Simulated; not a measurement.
TlCl (CsCl type, Pm-3m), DFT-r²SCAN+D4 with PAW potentials. The conduction-band minimum lies at X, with 3 equivalent valleys. Second derivatives d²E/dk² of the lowest band at one valley (eV·Å²), along Cartesian directions:

```json
[
 {"direction": "[100]", "d²E/dk²": "24.49"},
 {"direction": "[010]", "d²E/dk²": "24.49"},
 {"direction": "[001]", "d²E/dk²": "43.43"},
 {"direction": "[110]", "d²E/dk²": "24.49"},
 {"direction": "[101]", "d²E/dk²": "33.95"},
 {"direction": "[011]", "d²E/dk²": "33.95"}
]
```

Problem. Find the principal effective masses, the density-of-states mass and the conductivity mass.

Solution. Off-diagonal terms follow from H_xy = H[110] − (H_xx + H_yy)/2, and m*/mₑ = 7.620 eV·Å² over each eigenvalue: 0.18, 0.31, 0.31. One valley's DOS mass (m₁m₂m₃)^(1/3) = 0.26, conductivity mass 3/(Σ 1/mᵢ) = 0.25 mₑ.

Problem. What effective density of states Nc follows at 300 K for parabolic valleys?

Solution. Nc = 2.509e19 × 3 × (0.26)^(3/2) ≈ 1.0e19 cm⁻³.

Problem. With the computed static dielectric constant 53.6 (mean of the diagonal), estimate a hydrogenic donor's binding energy and radius.

Solution. E = 13.606 eV × 0.25/53.6² ≈ 1.2 meV; a = 0.529 Å × ε/m* ≈ 110 Å. Semilocal masses tend to be too small where the gap is.

Problem. With ε∞ = 4.97 and ω_LO = 163 cm⁻¹, what Fröhlich coupling constant follows?

Solution. α = (1/ε∞ − 1/ε0) √(m* × 13.606 eV/ħω_LO) = 2.4.

The r²SCAN+D4 relaxation kept the symmetry of its start; phonons on a q-mesh show no instability. Scalar-relativistic: spin–orbit coupling is off unless named, which matters more the heavier the elements.

Potentials: the later of the program's two PAW sets.
